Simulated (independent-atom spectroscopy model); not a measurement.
**Sr₂DyRuO₆: electron backscattering and penetration**

Material: Sr₂DyRuO₆, density 6.283 g/cm³ (from a DFT-relaxed cell). Monte Carlo simulation with 6000 electron tracks, free-atom Dirac elastic cross sections and the Joy-Luo stopping power; no straggling, secondaries or channelling.

Beam tilt 60° from the normal.

```tsv
beam (keV)	backscatter coefficient	mean exit energy / beam energy	depth holding 99 % of tracks (nm)	median deposition depth (nm)	radius holding 90 % of exits (nm)
2	0.48	0.72	37	8.6	24
5	0.52	0.76	150	35	89
30	0.55	0.80	2600	680	1600
```

Run: 1.0 s of CPU time on 1 thread of Intel(R) Xeon(R) Processor @ 2.60GHz (shared host), peak memory 0.87 GiB.
